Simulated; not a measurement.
TiS2 (CdI2 type), relaxed with PBE (plane waves, PAW): a = b = 3.4161 Å, c = 6.5832 Å, α = β = 90.00°, γ = 120.00°.

```
Item            Result
--------------  ------
ΔH_f (eV/atom)   -1.30
```

Question: The same phase is relaxed and computed with PBE+D3(BJ) in the same code. What are the cell and these values now?

Answer: a = 3.360 Å, b = 3.360 Å, c = 5.524 Å, α = 90.00°, β = 90.00°, γ = 120.00°.

- ΔH_f (eV/atom) = -1.34

Relaxed far from the usual cell of the phase: TiS2, CdI2 type with PBE. Weakly bound layers, chains or molecules computed without a dispersion correction, so cells and soft constants are ill determined: TiS2, CdI2 type with PBE. All cells were relaxed under the symmetry of their starts (and spin orders); stability against distortions was not tested throughout. Rows with no word on spin ran without spin polarisation.

Potentials: the later of the program's two PAW sets.

The program is a plane-wave DFT code.

Formation energies count from the lowest solids of the elements computed at the same level, not from gases.
